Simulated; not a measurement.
GdB2Ru3:
```xyz
6
Lattice="5.4967 0.0000 0.0000 -2.7484 4.7603 0.0000 0.0000 0.0000 3.0166" Properties=species:S:1:pos:R:3 pbc="T T T"
Gd     0.0000     0.0000     0.0000
B      0.0000     3.1735     0.0000
B      2.7484     1.5868     0.0000
Ru     2.7484     0.0000     1.5083
Ru     1.3742     2.3802     1.5083
Ru    -1.3742     2.3802     1.5083
```
The run started spin-polarised and ended ferrimagnetic.

Relaxed with r²SCAN.

Map the electron localisation function on the plane through (0.000, 0.000, 0.000) spanned by u = [0, 0, 1] and v = [1, -1, 0] in lattice vectors, from the unnamed program at the r²SCAN level (PAW).

x is the fraction of u, y of v (the angle between them is 90°; rows are the nearest grid lines); atoms in the plane: Gd at (0.00, 0.00), B at (0.00, 0.33), B at (0.00, 0.67), Ru at (0.50, 0.50).
```
|.-%@@#:   :#@@%-.|
|@@@@%=.   .=%@@@@|
|@@@#+:.....:+#@@@|
|......-===-......|
|..::--=====--::..|
|**++==-----==++**|
|###*+==---==+*###|
| .=##*+---+*##=. |
|  -*#*+=-=+*#*-  |
|###*=-:::::-=*###|
|%#*=-=+***+=-=*#%|
|=-::+##*=*##+::-=|
|=-::+##*=*##+::-=|
|%#*=-=+***+=-=*#%|
|###*=-:::::-=*###|
|  -*#*+=-=+*#*-  |
| .=##*+---+*##=. |
|###*+==---==+*###|
|**++==-----==++**|
|..::--=====--::..|
|......-===-......|
|@@@#+:.....:+#@@@|
|@@@@%=.   .=%@@@@|
|.-%@@#:   :#@@%-.|
```
Scale: ten equal steps from 0.004 (start of ' ') to 0.845 (end of '@'), in the order ' .:-=+*#%@'; x runs from 0.000 to 1.00, y from 0.000 (bottom) to 1.00 (top).

The density is the valence pseudo-density with augmentation charge, so density and ELF within about 1 Å of a nucleus are not all-electron values.

Space group P6/mmm. The workflow started from a Materials Project entry (that database holds measured and hypothetical structures alike); the Crystallography Open Database files this formula in space group No. 191, but the cells were not matched. Whether it is the stable phase at ambient conditions was not checked. Symmetry was held in the r²SCAN relaxation; its stability against distortions is not shown here. The final state is ferrimagnetic (small Ru moments opposite to those of Gd, which are all parallel), chosen from 2 collinear starts compared on coarse meshes (ties went to the first, and starts can fall back to one state), not a proven ground state. The 4f shell is in the valence, and the state reached may lie above the lowest one. Other orbital occupations within this spin state were not tried. No Hubbard U is applied. Scalar-relativistic: spin–orbit coupling is off unless named, which matters more the heavier the elements.

Potentials: the later of the program's two PAW sets.
